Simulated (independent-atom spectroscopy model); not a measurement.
# X-ray reflectivity of W / SiO₂

Model calculation of the specular X-ray reflectivity by Parratt recursion with Névot-Croce roughness and Henke factors; no beam divergence or background; θ is the grazing angle of incidence, not 2θ. Photon energy 8047.8 eV; layers from the top.

```
layer  density (g/cm³)  thickness (nm)  roughness of its top (nm)
    W            19.29            28.4                       0.15
 SiO₂              2.2       substrate                       0.14
```

(θ (°), log₁₀ R): (0.080, -0.01), (0.110, -0.01), (0.140, -0.02), (0.170, -0.02), (0.200, -0.03), (0.230, -0.03), (0.260, -0.04), (0.290, -0.04), (0.320, -0.05), (0.350, -0.06), (0.380, -0.07), (0.410, -0.08), (0.440, -0.10), (0.470, -0.12), (0.500, -0.15), (0.530, -0.22), (0.560, -0.43), (0.590, -0.61), (0.620, -0.93), (0.650, -1.03), (0.680, -1.00), (0.710, -1.46), (0.740, -1.49), (0.770, -1.26), (0.800, -1.51), (0.830, -2.10), (0.860, -1.71), (0.890, -1.55), (0.920, -1.82), (0.950, -2.49), (0.980, -2.06), (1.010, -1.80), (1.040, -1.95), (1.070, -2.58), (1.100, -2.58), (1.130, -2.09), (1.160, -2.06), (1.190, -2.43), (1.220, -3.18), (1.250, -2.53), (1.280, -2.24), (1.310, -2.35), (1.340, -2.90), (1.370, -3.29), (1.400, -2.60), (1.430, -2.43), (1.460, -2.62), (1.490, -3.33), (1.520, -3.30), (1.550, -2.71)

The reflectivity stays below one half from 0.56° on. Away from its ends the grid shows 8 minima deeper than 0.02 in log₁₀ R, and log₁₀ R is -2.7 at 1.55°.
